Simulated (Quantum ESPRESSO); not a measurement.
InF3, space group R-3c (No. 167):

```
InF3
1.0
    2.60214     1.50235     4.90751
   -2.60214     1.50235     4.90751
    0.00000    -3.00469     4.90751
In F
2 6
Direct
  0.50000   0.50000   0.50000
  0.00000   0.00000   0.00000
  0.39571   0.75000   0.10429
  0.60429   0.25000   0.89571
  0.10429   0.39571   0.75000
  0.89571   0.60429   0.25000
  0.75000   0.10429   0.39571
  0.25000   0.89571   0.60429
```
The cell comes from the Materials Project (a computed structure). It is InF3 in R-3c; whether this form has been observed was not checked. Stability against distortions was not tested. Forces on the atoms reach 0.11 eV/Å at this level.

```tsv
site	Wyckoff letter	site symmetry
In	b	-3
F	e	2
```

Cores are frozen. Against all-electron runs on small test molecules, this scheme's |Vzz| missed by −17 % on In, −6 to +4 % (−29 % in KF) on F. Spin–orbit coupling is left out, a limit on In.

Question: Where does symmetry force the field gradient to vanish or to be axial, and what does the PAW reconstruction of the field gradient on a scalar-relativistic PBE ground state (a modified build of Quantum ESPRESSO, JTH datasets) give?

Answer: 
| site | by symmetry | Vzz (a.u.) | η_Q |
|---|---|---|---|
| In | axial, η = 0 (an axis of order 3 or more) | -0.182 | 0.00 |
| F | η is free | 1.289 | 0.32 |
